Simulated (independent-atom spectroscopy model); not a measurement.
**Angle-resolved photoemission from 0.81 nm Pt on InP**

Model calculation of the angle-resolved photoelectron peak ratio of a uniform film on a substrate, with effective attenuation lengths from TPP-2M inelastic mean free paths (nominal band gaps) corrected for elastic scattering by the single-scattering albedo, Dirac-Hartree-Slater cross sections, magic-angle geometry in the dipole approximation. Angles are from the surface normal. Film Pt (19.04 g/cm³) on InP (4.81 g/cm³), photon energy 1253.6 eV, peaks Pt 4d5/2 (film) and In 3d5/2 (substrate).

Attenuation lengths: 0.915 nm for the film peak in the film, 0.825 nm for the substrate peak in the film and 1.61 nm in the substrate.

The ratio is R = R∞·[1 − exp(−d/(L_f cos θ))]/exp(−d/(L_s cos θ)), with L_f and L_s the first two lengths and R∞ = 1.202 the ratio of the bulk signals, which holds the third.

```csv
emission angle (°),film/substrate ratio
0,1.88
10,1.93
20,2.08
30,2.39
40,2.97
45,3.44
50,4.14
55,5.23
```
